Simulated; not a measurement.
EuB2Rh3:
```cif
data_B2EuRh3
_chemical_formula_sum 'Eu1 Rh3 B2'
_space_group_name_H-M_alt 'P6/mmm'
_space_group_IT_number 191
_space_group_name_Hall '-P 6 2'
_cell_length_a 5.56258
_cell_length_b 5.56258
_cell_length_c 2.91631
_cell_angle_alpha 90.000
_cell_angle_beta 90.000
_cell_angle_gamma 120.000
loop_
_atom_site_label
_atom_site_type_symbol
_atom_site_symmetry_multiplicity
_atom_site_Wyckoff_symbol
_atom_site_fract_x
_atom_site_fract_y
_atom_site_fract_z
_atom_site_occupancy
Eu1 Eu 1 a 0.00000 0.00000 0.00000 1
Rh1 Rh 3 g 0.50000 0.50000 0.50000 1
B1 B 2 c 0.33333 0.66667 0.00000 1
```
The run is spin-polarised, in the one order tried: ferromagnetic.

Relaxed at zero pressure with plane-wave PAW PBEsol.

### Question
The volume is lowered by 3 % and shape and atoms relax at that volume. What pressure results, and how do the axes share the change?

### Answer
6.9 GPa; a -1.0 %, b -1.0 %, c -1.0 %; the energy rises by 8 meV/atom.

### Question
Give the new structure.

### Answer

Space group P6/mmm (No. 191); a = b = 5.505 Å, c = 2.888 Å, α = β = 90.00°, γ = 120.00°

| atom | site | symmetry | x | y | z |
|---|---|---|---|---|---|
| Eu | 1a | 6/mmm | 0.0000 | 0.0000 | 0.0000 |
| Rh | 3g | mmm | 0.5000 | 0.5000 | 0.5000 |
| B | 2c | -6m2 | 0.3333 | 0.6667 | 0.0000 |

The phase is kept; no other phase was compared at this pressure.

The workflow started from an entry of the Crystallography Open Database (COD). Whether it is the stable phase at ambient conditions was not checked. The PBEsol relaxation kept the symmetry of its start; whether a distortion lowers the energy is not shown. Spin order of the final state: ferromagnetic, the only order run, not a proven ground state. The 4f shell is in the valence, and the state reached may lie above the lowest one. No Hubbard U is applied. Scalar-relativistic: spin–orbit coupling is off unless named, which matters more the heavier the elements.

Potentials: the later of the program's two PAW sets.
